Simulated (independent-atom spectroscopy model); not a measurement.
Y₂H₂C: X-ray fluorescence

Material: Y₂H₂C, density 4.589 g/cm³ (from a cell in the Crystallography Open Database). Calculated with the Sherman equation for a thick sample under monochromatic light: primary fluorescence only, ideal detector. Only a fixed set of main lines is modelled (Kα, Kβ; from Sc Lℓ, Lη, Lα, Lβ1-4,6,15, Lγ1-3; from Gd Mα and Mβ, which are rough), and Siegbahn partners within 80 eV are merged at their weighted mean. Lines under 1 keV or 0.3 % are left out.

Conditions: 12 keV photons, incidence 30°, take-off 60° from the surface.

| energy (keV) | assignment | relative intensity | depth (μm) |
| --- | --- | --- | --- |
| 1.686 | Y Lℓ | 2.9 | 1.7 |
| 1.762 | Y Lη | 1.3 | 1.8 |
| 1.922 | Y Lα1,2 | 100.0 | 2.2 |
| 1.996 | Y Lβ1 | 51.9 | 2.4 |
| 2.035 | Y Lβ6 | 0.69 | 2.5 |
| 2.068 | Y Lβ3,4 | 17.2 | 2.6 |
| 2.078 | Y Lβ2,15 | 0.61 | 2.7 |
| 2.347 | Y Lγ2,3 | 0.66 | 0.74 |

The depth is the 1/e sampling depth of each line in this geometry.

No peak is listed for H, C: its lines are not excited, lie outside the range or fall under the cut.
